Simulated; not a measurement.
A starting guess for CuCl:

```yaml
crystal:
  lattice:
    - [0.00000, 2.71010, 2.71010]
    - [2.71010, 0.00000, 2.71010]
    - [2.71010, 2.71010, 0.00000]
  atoms:
    - { symbol: Cu, position: [0.00000, 0.00000, 0.00000] }
    - { symbol: Cl, position: [0.75000, 0.75000, 0.75000] }
```

Q: What pressure does DFT-PBEsol with PAW potentials find here?

A: -3.8 GPa.

Q: Cell and atoms are relaxed under the start's symmetry. What changes?

A: The volume shrinks by 7.0 % and the energy changes by -18 meV/atom; space group F-43m. Structure at the end of this first relaxation, on a coarse k-mesh:
```yaml
crystal:
  lattice:
    - [0.00000, 2.64545, 2.64545]
    - [2.64545, 0.00000, 2.64545]
    - [2.64545, 2.64545, 0.00000]
  atoms:
    - { symbol: Cu, position: [0.00000, 0.00000, 0.00000] }
    - { symbol: Cl, position: [0.75000, 0.75000, 0.75000] }
```

The PBEsol relaxation kept the symmetry of its start. No spin polarisation was allowed.

Potentials: the later of the program's two PAW sets.
